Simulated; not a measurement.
Crystals of one structure type (CsCl type) and one family of elements, relaxed and computed with DFT-PBE with PAW potentials.

| crystal | V (Å³/atom) | B₀ by P(V) fit (GPa) |
|---|---|---|
| AlN | 8.92 | 190 |
| GaN | 10.31 | 148 |
| BAs | 12.70 | 103 |
| GaAs | 19.20 | 62.6 |
| InP | 20.50 | 63.9 |
| InAs | 22.82 | 56.7 |
| GaSb | 23.62 | ? |

Problem. Fit a straight line to ln B₀ against ln V and predict the withheld value.

Solution. Least squares on the 6 shown rows: ln B₀ = -1.28 × ln V + (7.984), with a scatter of 6 %. For GaSb this gives 51.2. The run itself gave 47.1, so the line predicts too high a value, by somewhat more than the scatter.

Constructed cells (a structure type filled with these elements, in neither database checked): AlN, CsCl type; GaN, CsCl type; GaAs, CsCl type; InP, CsCl type; InAs, CsCl type; GaSb, CsCl type. Typed or built starts, not in the databases checked: BAs, CsCl type. Not the usual ambient phase: AlN, CsCl type; GaN, CsCl type; BAs, CsCl type; GaAs, CsCl type; InP, CsCl type; InAs, CsCl type; GaSb, CsCl type. All cells were relaxed under the symmetry of their starts (and spin orders); stability against distortions was not tested throughout. Spin–orbit coupling is left out wherever it is not named.

Potentials: the earlier of the program's two PAW sets.
